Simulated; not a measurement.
Relaxed SnS$_{2}$ (CdI2 type):

```xyz
6
Lattice="7.2521 0.0000 0.0000 -1.8130 3.1402 0.0000 0.0000 0.0000 5.5735" Properties=species:S:1:pos:R:3 pbc="T T T"
Sn     0.0000     0.0000     0.0000
Sn     3.6260     0.0000     0.0000
S      0.0000     2.0935     1.4738
S      3.6260     2.0935     1.4738
S      1.8130     1.0467     4.0997
S      5.4391     1.0467     4.0997
```

Two-dimensional scan of atom 1 (Sn, nearest neighbour S at 2.560 Å; its periodic images, 3.6 Å or more away, move with it): u runs along (1.000, 0.000, 0.000), v along (0.000, 0.000, 1.000) (Cartesian). Cell and other atoms are fixed.

Calculation: PBEsol-D3(BJ) (plane waves to 420 eV, PAW, scalar-relativistic). k mesh 9×9×5 (Γ-centred), Fermi-Dirac smearing 0.05 eV. Points where atoms come too close for the PAW data are left out (x in tables, blank in figures). As the smearing reaches across the gap at some points, energies and forces of such displacements shift with the k mesh and the smearing. Fu and Fv are the components of the force on the atom. SnS2 was relaxed with its symmetry unable to fall. The last digit holds for this mesh only.

Changes of Fu (eV/Å) from the point u = 0.000 Å, v = 0.000 Å when one coordinate moves alone (two changes are said to add if the coupling is within 5 % of the smaller one, nearly so within 20 %):

```
point                      change
-------------------------  ------
u = 0.000 Å, v = -0.640 Å   0.912
u = 0.000 Å, v = -0.320 Å   0.505
u = -0.640 Å, v = 0.000 Å   8.841
u = -0.320 Å, v = 0.000 Å   3.940
u = 0.320 Å, v = 0.000 Å   -3.940
u = 0.640 Å, v = 0.000 Å   -8.841
u = 0.000 Å, v = 0.320 Å   -0.505
u = 0.000 Å, v = 0.640 Å   -0.912
```

Do the two effects add at u = -0.320 Å, v = -0.640 Å? Give the computed change.

The sum of the single changes is 3.940 + (0.912) = 4.852; the calculation gives 8.616, so the coupling contributes 3.764 (over 20 % of the smaller single change, not additive).

Do the two effects add at u = 0.640 Å, v = -0.320 Å? Give the computed change.

The sum of the single changes is -8.841 + (0.505) = -8.336; the calculation gives -11.453, so the coupling contributes -3.117 (over 20 % of the smaller single change, not additive).

What is the change at u = -0.320 Å, v = -0.320 Å, where both move, and how far is it from the sum?

The sum of the single changes is 3.940 + (0.505) = 4.445; the calculation gives 5.430, so the coupling contributes 0.985 (over 20 % of the smaller single change, not additive).

(A displaced cell: forces are minus the slopes of the energy, force constants its curvatures, and phonons follow from these.)
